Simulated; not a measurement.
TaS$_{2}$:
```cif
data_S4Ta2
_chemical_formula_sum 'Ta2 S4'
_space_group_name_H-M_alt 'P63/mmc'
_space_group_IT_number 194
_space_group_name_Hall '-P 6c 2c'
_cell_length_a 3.27013
_cell_length_b 3.27013
_cell_length_c 11.55244
_cell_angle_alpha 90.000
_cell_angle_beta 90.000
_cell_angle_gamma 120.000
loop_
_atom_site_label
_atom_site_type_symbol
_atom_site_symmetry_multiplicity
_atom_site_Wyckoff_symbol
_atom_site_fract_x
_atom_site_fract_y
_atom_site_fract_z
_atom_site_occupancy
Ta1 Ta 2 b 0.00000 0.00000 0.25000 1
S1 S 4 f 0.33333 0.66667 0.11570 1
```

Relaxed at zero pressure with LDA in a plane-wave PAW code.

Q: The volume is lowered by 6 % and shape and atoms relax at that volume. What pressure results, and how do the axes share the change?

A: 3.9 GPa; a -1.1 %, b -1.1 %, c -4.0 %; the energy rises by 11 meV/atom.

Q: Give the new structure.

A: 
Space group P6₃/mmc (No. 194); a = 3.2351 Å, b = 3.2351 Å, c = 11.0957 Å, α = 90.00°, β = 90.00°, γ = 120.00°

| atom | site | symmetry | x | y | z |
|---|---|---|---|---|---|
| Ta | 2b | -6m2 | 0.0000 | 0.0000 | 0.2500 |
| S | 4f | 3m. | 0.3333 | 0.6667 | 0.1099 |

The phase is kept; no other phase was compared at this pressure.

Space group P6_3/mmc. The workflow started from a Materials Project entry (that database holds measured and hypothetical structures alike); the Crystallography Open Database files this formula in space group No. 194, but the cells were not matched. It is not the phase usual at ambient conditions (space group No. 164). The LDA relaxation kept the symmetry of its start; its stability against distortions is not shown here. The run is not spin-polarised. A crystal of weakly bound layers computed without a dispersion correction: the cell and the soft elastic constants depend strongly on that. Scalar-relativistic: spin–orbit coupling is off unless named, which matters more the heavier the elements.

Potentials: the later of the program's two PAW sets.
